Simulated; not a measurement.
The relaxed structure here is a generated cell of Ag: the first start was made by placing the elements on the sites of a structure type, and the end was not matched to a known phase here, so it may be hypothetical. Known forms of Ag include space group No. 225.

The end point of a relaxation of Ag. Space group P6₃/mmc (No. 194), hcp (Mg type). All values below come from PBEsol (plane waves to 420 eV, PAW, scalar-relativistic).

Space group P6₃/mmc (No. 194); a = 2.8558 Å, b = 2.8558 Å, c = 4.7234 Å, α = 90.00°, β = 90.00°, γ = 120.00°

```json
[
 {"atom": "Ag", "site": "2c", "symmetry": "-6m2", "x": "0.3333", "y": "0.6667", "z": "0.2500"}
]
```

```yaml
volume_per_atom: 16.68 Å³
density: 10.74 g/cm³
band_gap: no gap (metallic)
shortest_distances: Ag–Ag 2.86 Å
k-mesh: 19×19×10
```

No spin polarisation in the result.

The run could not lose the symmetry of its start: the end is stationary, and may be a saddle point rather than a minimum.

It was reached from a disturbed copy of a I4₁/amd (No. 141) cell (AFLOW prototype A_tI4_141_a (A5, as in Sn)), against which it lies -0.28 eV/atom.
